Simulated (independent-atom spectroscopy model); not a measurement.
# Electron backscattering and penetration of SrGa₂Rh₂

Material: SrGa₂Rh₂, density 7.051 g/cm³ (from a DFT-relaxed cell). Monte Carlo simulation with 6000 electron tracks, free-atom Dirac elastic cross sections and the Joy-Luo stopping power; no straggling, secondaries or channelling.

Beam tilt 30° from the normal.

```
beam (keV)  backscatter coefficient  mean exit energy / beam energy  depth holding 99 % of tracks (nm)  median deposition depth (nm)  radius holding 90 % of exits (nm)
        20                     0.41                            0.73                               1300                           380                                740
        25                     0.41                            0.74                               1900                           540                               1100
        50                     0.40                            0.74                               5900                          1700                               3400
```

Run: 3.3 s of CPU time on 1 thread of Intel(R) Xeon(R) Processor @ 2.60GHz (shared host), peak memory 0.87 GiB.
